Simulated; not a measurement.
Task: NbN (NiAs type, space group No. 194) is relaxed with plane-wave PAW PBEsol. What lattice parameters of the conventional cell result?

Result: a = 2.959 Å, c = 5.507 Å.

Task: Is it a metal or does it have a gap at this level?

Result: No gap at this level.

Space group P6_3/mmc (NiAs type). The first step of the workflow began from a Materials Project structure, measured or hypothetical; the Crystallography Open Database files this formula in space group No. 194, but the cells were not matched. It is not the phase usual at ambient conditions (space group No. 225). The cell was relaxed with PBEsol under the symmetry of its start; whether a distortion lowers the energy is not shown. The run is not spin-polarised. Spin–orbit coupling is left out wherever it is not named.

Potentials: the later of the program's two PAW sets.
